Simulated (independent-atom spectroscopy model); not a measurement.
Computed as the mass-weighted sum of elemental attenuation coefficients from the Elam tables.

Q: What fraction of a narrow beam of 80 keV photons passes 0.82 mm of Th₄Fe₁₃Sn₅ (density 9.127 g/cm³)?

A: The formula mass is 2248 g/mol (xraylib weights).

| element | atoms | mass fraction | μ/ρ (cm²/g) | product |
| --- | --- | --- | --- | --- |
| Th | 4 | 0.4129 | 3.177 | 1.312 |
| Fe | 13 | 0.3230 | 0.5952 | 0.1923 |
| Sn | 5 | 0.2640 | 3.029 | 0.7999 |

The sum is μ/ρ = 2.304 cm²/g, so μ = 21.03 cm⁻¹ and the transmission is exp(−μt) = 0.178.
